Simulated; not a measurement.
Relaxation of a generated trial cell of Be in the AFLOW prototype A_hP6_194_h (as in C); 6 atoms in the cell, which starts as P6₃/mmc (No. 194), hP6; a = b = 4.6297 Å, c = 2.6338 Å, α = β = 90.00°, γ = 120.00°. The numbers are results of PBE (plane waves to 420 eV, PAW, scalar-relativistic), not measurements. Γ-centred k-mesh 8×8×12 on the run's cell (coarser than for final values), Fermi–Dirac smearing 0.05 eV. This is the first round of the run.

The optimiser's lines from the output (shortened; P is positive under compression):

```
relax step   1: F+E_penalty+E_count = -532.96666597 eV  Δ(F+E_penalty+E_count) = +0.000e0 eV  max|allowed force component| = 2.016e0 eV/Å  Δτ_max = 0.0000 Å  P = +116.232 GPa  Ω = 48.891 Å³  (7 SCF iters, dr2 threshold 1.00e-7 eV, accepted)
relax step   2: F+E_penalty+E_count = -536.81736157 eV  Δ(F+E_penalty+E_count) = -3.851e0 eV  max|allowed force component| = 1.376e0 eV/Å  Δτ_max = 0.0070 Å  P = +83.664 GPa  Ω = 54.828 Å³  (6 SCF iters, dr2 threshold 6.00e-7 eV, accepted)
relax step   3: F+E_penalty+E_count = -539.60730284 eV  Δ(F+E_penalty+E_count) = -2.790e0 eV  max|allowed force component| = 8.872e-1 eV/Å  Δτ_max = 0.0119 Å  P = +60.967 GPa  Ω = 60.482 Å³  (5 SCF iters, dr2 threshold 6.00e-7 eV, accepted)
relax step   4: F+E_penalty+E_count = -541.66184036 eV  Δ(F+E_penalty+E_count) = -2.055e0 eV  max|allowed force component| = 7.014e-1 eV/Å  Δτ_max = 0.0131 Å  P = +44.832 GPa  Ω = 65.777 Å³  (5 SCF iters, dr2 threshold 6.00e-7 eV, accepted)
relax step   5: F+E_penalty+E_count = -543.22239067 eV  Δ(F+E_penalty+E_count) = -1.561e0 eV  max|allowed force component| = 6.480e-1 eV/Å  Δτ_max = 0.0154 Å  P = +32.985 GPa  Ω = 70.570 Å³  (5 SCF iters, dr2 threshold 6.00e-7 eV, accepted)
relax step   6: F+E_penalty+E_count = -544.47409899 eV  Δ(F+E_penalty+E_count) = -1.252e0 eV  max|allowed force component| = 6.834e-1 eV/Å  Δτ_max = 0.0187 Å  P = +23.853 GPa  Ω = 74.750 Å³  (5 SCF iters, dr2 threshold 6.00e-7 eV, accepted)
relax step   7: F+E_penalty+E_count = -545.56014996 eV  Δ(F+E_penalty+E_count) = -1.086e0 eV  max|allowed force component| = 9.700e-1 eV/Å  Δτ_max = 0.0260 Å  P = +17.477 GPa  Ω = 76.693 Å³  (5 SCF iters, dr2 threshold 6.00e-7 eV, accepted)
relax step   8: F+E_penalty+E_count = -546.56778742 eV  Δ(F+E_penalty+E_count) = -1.008e0 eV  max|allowed force component| = 1.083e0 eV/Å  Δτ_max = 0.0288 Å  P = +11.858 GPa  Ω = 78.449 Å³  (5 SCF iters, dr2 threshold 6.00e-7 eV, accepted)
relax step   9: F+E_penalty+E_count = -547.53487410 eV  Δ(F+E_penalty+E_count) = -9.671e-1 eV  max|allowed force component| = 1.361e0 eV/Å  Δτ_max = 0.0298 Å  P = +7.243 GPa  Ω = 78.583 Å³  (5 SCF iters, dr2 threshold 6.00e-7 eV, accepted)
relax step  10: F+E_penalty+E_count = -548.57162719 eV  Δ(F+E_penalty+E_count) = -1.037e0 eV  max|allowed force component| = 1.627e0 eV/Å  Δτ_max = 0.0396 Å  P = +2.902 GPa  Ω = 76.798 Å³  (5 SCF iters, dr2 threshold 6.00e-7 eV, accepted)
relax step  11: F+E_penalty+E_count = -549.75703510 eV  Δ(F+E_penalty+E_count) = -1.185e0 eV  max|allowed force component| = 1.800e0 eV/Å  Δτ_max = 0.0556 Å  P = -0.331 GPa  Ω = 72.234 Å³  (5 SCF iters, dr2 threshold 6.00e-7 eV, accepted)
relax step  12: F+E_penalty+E_count = -550.70970491 eV  Δ(F+E_penalty+E_count) = -9.527e-1 eV  max|allowed force component| = 1.394e0 eV/Å  Δτ_max = 0.0745 Å  P = +0.291 GPa  Ω = 65.705 Å³  (5 SCF iters, dr2 threshold 6.00e-7 eV, accepted)
relax step  13: F+E_penalty+E_count = -551.13612631 eV  Δ(F+E_penalty+E_count) = -4.264e-1 eV  max|allowed force component| = 1.284e-2 eV/Å  Δτ_max = 0.0974 Å  P = +1.064 GPa  Ω = 62.508 Å³  (5 SCF iters, dr2 threshold 6.00e-7 eV, accepted)
relax step  14: F+E_penalty+E_count = -551.14221975 eV  Δ(F+E_penalty+E_count) = -6.093e-3 eV  max|allowed force component| = 1.008e-3 eV/Å  Δτ_max = 0.0007 Å  P = -0.166 GPa  Ω = 63.671 Å³  (4 SCF iters, dr2 threshold 6.00e-7 eV, accepted)
relax step  15: F+E_penalty+E_count = -551.14264003 eV  Δ(F+E_penalty+E_count) = -4.203e-4 eV  max|allowed force component| = 5.052e-5 eV/Å  Δτ_max = 0.0001 Å  P = +0.009 GPa  Ω = 63.482 Å³  (3 SCF iters, dr2 threshold 6.00e-7 eV, accepted)
relax step  16: F+E_penalty+E_count = -551.14263970 eV  Δ(F+E_penalty+E_count) = +3.296e-7 eV  max|allowed force component| = 3.706e-6 eV/Å  Δτ_max = 0.0000 Å  P = +0.001 GPa  Ω = 63.488 Å³  (4 SCF iters, dr2 threshold 1.22e-9 eV, accepted)
relax step  17: F+E_penalty+E_count = -551.21850638 eV  Δ(F+E_penalty+E_count) = -7.587e-2 eV  max|allowed force component| = 3.335e-6 eV/Å  Δτ_max = 0.0000 Å  P = +0.681 GPa  Ω = 63.488 Å³  stress off target by 1.73e0 GPa  SCF on the basis re-selected at this cell (its energy is not comparable with the rows above)  (5 SCF iters)
relax step  18: F+E_penalty+E_count = -551.22015728 eV  Δ(F+E_penalty+E_count) = -1.651e-3 eV  max|allowed force component| = 8.282e-5 eV/Å  Δτ_max = 0.0000 Å  P = +0.009 GPa  Ω = 64.013 Å³  (3 SCF iters, dr2 threshold 6.00e-7 eV, accepted)
relax step  19: F+E_penalty+E_count = -551.22015696 eV  Δ(F+E_penalty+E_count) = +3.203e-7 eV  max|allowed force component| = 4.450e-6 eV/Å  Δτ_max = 0.0000 Å  P = +0.000 GPa  Ω = 64.020 Å³  (3 SCF iters, dr2 threshold 3.28e-9 eV, accepted)
relax step  20: F+E_penalty+E_count = -551.22022817 eV  Δ(F+E_penalty+E_count) = -7.120e-5 eV  max|allowed force component| = 6.029e-6 eV/Å  Δτ_max = 0.0000 Å  P = +0.000 GPa  Ω = 64.020 Å³  stress off target by 8.32e-4 GPa  SCF on the basis re-selected at this cell (its energy is not comparable with the rows above)  (4 SCF iters)
```

From the first to the last row the energy changes by -3.04 eV/atom and the volume by +30.9 %. The last row is marked as not comparable with the walk above it, whose basis was carried along; it does compare with step 1, since both stand on a basis selected at the nominal cutoff for their own cell.

Energy and pressure jump between steps 16 and 17 at one geometry, where the plane-wave basis was selected anew. While the cell walks, the set of plane waves is carried along, so its effective cutoff drifts with the strain; re-selecting it at 420 eV moved the energy by -0.013 eV/atom and the pressure by 0.7 GPa. Only step 1 and rows on a re-selected basis compare with each other.

Later rounds, restarted from the end of this one on a renewed k-mesh, logged 8 more steps and released under 0.01 eV/atom more. The final structure after all rounds: P6/mmm (No. 191), hP3; a = b = 4.2884 Å, c = 2.0090 Å, α = β = 90.00°, γ = 120.00°. Between re-selections the logged energies stand on a plane-wave basis carried along with the cell. No spin polarisation in the result.

The run could not lower the symmetry of its start; a shaken copy of this end point relaxes with PBE to P6₃/mmc (No. 194), 0.90 eV/atom lower.

The relaxed structure here is a generated cell of Be: the first start was made by placing the elements on the sites of a structure type, and the end was not matched to a known phase here, so it may be hypothetical. Known forms of Be include space group No. 194.
